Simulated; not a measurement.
YB2Os2: settings compared

The input file (plane waves):

```yaml
crystal:
  lattice:
    - [0.0, 3.836918, 0.0]
    - [3.836918, 0.0, 0.0]
    - [1.918459, 1.918459, -4.495672]
  atoms:
    - { symbol: "Y", position: [0.0, 0.0, 0.0] }
    - { symbol: Os, position: [0.75, 0.25, 0.5] }
    - { symbol: Os, position: [0.25, 0.75, 0.5] }
    - { symbol: B, position: [0.375, 0.375, 0.25] }
    - { symbol: B, position: [0.625, 0.625, 0.75] }
  symmetry: { tolerance: 0.0003 }
kpoints:
  mp_grid: { grid: [5, 5, 5], shift: [0, 0, 0] }
magnetization:
  spin_polarized: false
scf:
  occupations: { method: fermi_dirac }
hamiltonian:
  pseudopotentials: { kind: paw }
  xc: r2scan
basis:
  ecutwfc: 500
output:
  forces: true
  stress: true
  eigenvalues: true
```

Launch command:

```bash
dft run input.yaml --threads 1 --pin off --max-ram 2560MiB --backend cpu --events-out ev --progress --plain --runs-dir out
```

Origin of the cell: a known structure type with other elements, at an estimated volume, so it need not be a known compound.

The smearing width isn't typed, so it takes its default of 0.1 eV.

Output of this run (shortened):

```
Pseudopotentials: kind: paw
Pseudopotential: Y, paw, valence charge 11, recommended cutoff 500 eV (meta_gga), Y.paw
Pseudopotential: Os, paw, valence charge 16, recommended cutoff 500 eV (meta_gga), Os.paw
Pseudopotential: B, paw, valence charge 3, recommended cutoff 500 eV (meta_gga), B.paw
Functional definition: r2SCAN
  exchange = r2scan_x(k0 = k0, k1 = k1, a1 = a1)
  correlation = r2scan_c
Crystal: 5 atoms, lattice volume = 66.185 Å³
Basis set: ecut = 500 eV, 1661 PW (Γ), exchange–correlation on 120×120×160 points (64 copies of the dense FFT grid, shifted against one another)
Bands: 30, of which v1, the nominal top of the filled ones, is band 25 counted from 1 (24 counted from 0)
Symmetry: 16 space group operations
[… 11 lines left out …]
Initial density: superposition of atomic densities (neutral atoms: chi_scale 0, normalization atom), corrected by the library's trained network
Functional: x = r2scan, c = r2scan; τ floored in thin density (d = 2e-4 eV/Å³)
SCF iter   1: F=—  HF=-26969.830602 eV  Δρ=1.47e-2  dr2=2.35e-1  dr2_τ=2.23e-1
SCF iter   2: F=—  HF=-26969.909360 eV  Δρ=5.29e-3  dr2=2.20e-2  dr2_τ=8.52e-3  defer=2
SCF iter   3: F=—  HF=-26969.911887 eV  Δρ=2.61e-3  dr2=5.54e-3  dr2_τ=1.85e-4  defer=2
SCF iter   4: F=—  HF=-26969.911918 eV  Δρ=4.85e-4  dr2=1.42e-4  dr2_τ=6.35e-6  defer=2
SCF iter   5: F=—  HF=-26969.911961 eV  Δρ=9.40e-5  dr2=1.08e-5  dr2_τ=8.88e-7  defer=2
SCF iter   6: F=—  HF=-26969.911950 eV  Δρ=3.19e-5  dr2=9.65e-7  dr2_τ=3.17e-8  defer=2
SCF iter   7: F=—  HF=-26969.911951 eV  Δρ=9.47e-6  dr2=1.03e-7  dr2_τ=1.28e-8
SCF iter   8: F=-26969.911951 eV  HF=-26969.911951 eV  Δρ=2.19e-6  dr2=2.78e-9  dr2_τ=1.34e-10
SCF 1 converged in 8 iterations: F = -26969.911951 eV  dr2 = 2.78e-9
SCF converged after 8 iterations
Free energy (F): -26969.911951 eV
Harris-Foulkes:  -26969.911951 eV  (|F-HF|=1.75e-9)
Internal energy: -26969.817945 eV  (E = F + TS)
E sigma→0 (E₀):  -26969.864948 eV
Entropy (-TS):   -0.094006 eV (-18.801 meV/atom)
Fermi energy:    17.501141 eV
--- Per-component energies (eV) ---
  E_band       = -375.501492
  E_kinetic    = 1531.355312
  E_local      = -3153.871980  (includes V_loc(G=0)·N_el)
  E_nonlocal   = 70.250246
  E_hartree    = 1274.941250
  E_xc         = -738.811523
  E_vxc        = -936.118098  (∫ρ·V_xc dr)
  E_paw        = -21080.748340  (= ΣΔE_a)
  E_vpaw       = -490.071305  (= ΣTr[D̂ρ^β])
  E_aug_tail   = -0.000294  (compensation charges beyond the density's cutoff)
  E_vtau       = 53.073381  (kinetic-family band-sum trace: ∫τ·v_τ [+ j·A + Jᵃ·Aᵃ] dr)
  E_ewald      = -4871.971754
  E_core_change = -0.960863  (= ΣΔE_core)
  E_smearing   = -0.094006  (= −TS)
  Σ components = -26969.911951   (vs F -26969.911951, Δ=0.00e0)
--- Forces (eV/Å), atoms counted from 1 ---
  atom   1  Y     -0.000000     0.000000     0.000000
  atom   2  Os     0.000000    -0.000000    -0.000000
  atom   3  Os     0.000000     0.000000     0.000000
  atom   4  B      0.000000     0.000000    -0.244379
  atom   5  B      0.000000    -0.000000     0.244379
  max |Σ_I F_I| component: 2.78e-17 eV/Å
--- Stress (GPa, compression-positive) ---
        0.643872       0.000000       0.000000
        0.000000       0.643872       0.000000
        0.000000       0.000000      10.141797
  P = ⅓ Tr σ = 3.8098 GPa (38.098 kbar)
```

The same input was run again with these changes:

1. `basis.xc_grid` default → 4
2. `hamiltonian.xc` r2scan → pbe
3. `scf.n_extra_bands` default → 2
4. `scf.mixing` default → { algorithm: anderson, beta: 0.005, ndim: 1 }; `scf.max_iter` default → 100

```csv
run,end,SCF iterations,P (GPa),max force component (eV/Å),moment (μB),ΔE(σ→0) (meV/atom)
base,converged,8,3.81,0.244,–,0
1,converged,8,3.81,0.244,–,0.00
2,converged,6,6.12,0.030,–,–
3,converged,7,3.81,0.245,–,0.00
4,converged,38,3.81,0.244,–,0.00
```

Energies are compared only where functional, datasets, charge and starting cell are the same.

Caveats of the base run: no moments, though an odd count or open d shells may carry them; no spin-orbit coupling, though heavy elements are present; the k mesh is coarse if the cell is a metal.

The base run took 5 s on 1 thread of Intel(R) Xeon(R) Platinum 8375C CPU @ 2.90GHz (Ice Lake) (shared host), peak memory 0.56 GiB, from the program's own first density.
